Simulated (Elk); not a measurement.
Compton profiles of ReOs (P-6m2)

```
Re Os
1.0
     2.75733    0.00000    0.00000
    -1.37867    2.38792    0.00000
     0.00000    0.00000    4.38243
Re Os
1 1
Direct
  0.66667 0.33333 0.50000
  0.00000 0.00000 0.00000
```

Level of theory, where no other is named: PBEsol, all-electron APW+lo in Elk 11.2.3 with local patches, scalar-relativistic. k mesh 12×12×6, Fermi-Dirac smearing of 0.054 eV, RKmax 7.5. Cell and positions are as listed in the database, not relaxed. This phase needn't be the one found at ambient conditions.

The momentum density of the 59 electrons in bands (cores left out) is summed up to 8 bohr⁻¹ and integrated over planes: J(p) = ∬ ρ(p) d²p⊥, in electrons a cell per bohr⁻¹, impulse approximation, no correlation correction.

What are the directional profiles (Cartesian directions)?

```
p (bohr⁻¹)    J[x]    J[y]    J[z]
      0.00  13.058  12.763  12.423
      0.25  12.468  12.410  12.205
      0.50  11.311  11.507  11.699
      0.75  10.191  10.288  10.546
      1.00   8.818   8.704   8.653
      1.25   6.942   6.990   6.622
      1.50   5.410   5.288   5.292
      1.75   3.840   3.851   3.889
      2.00   3.044   3.184   3.136
      2.25   2.680   2.669   2.668
      2.50   2.318   2.265   2.264
      2.75   2.025   2.010   1.992
      3.00   1.790   1.810   1.818
      3.25   1.674   1.677   1.679
      3.50   1.580   1.577   1.572
      3.75   1.476   1.476   1.477
      4.00   1.374   1.375   1.375
```

How many electrons have |p| along the first direction under 4 bohr⁻¹?

Twice the area under J[x] is 41.39 (the cutoff trims the planes, and the coarse grid in p adds an error of a per cent or so) of 59; the rest lies at higher momentum, in the tails that orthogonality to the cores and any tightly bound shells give, or beyond the cutoff.

Keep in mind: no spin-orbit coupling on heavy atoms; this read-out of Elk was held against a second program or published values on a few crystals only; momentum cutoff trims the tails of tight shells; anisotropy of a metal carries mesh noise.

Timing: the Elk run behind this (2 atoms in its input, one SCF iteration) took 2.8 min on one thread of Arm Neoverse V2. The command was `OMP_NUM_THREADS=1 elk`. The host was shared, so the time is rough.
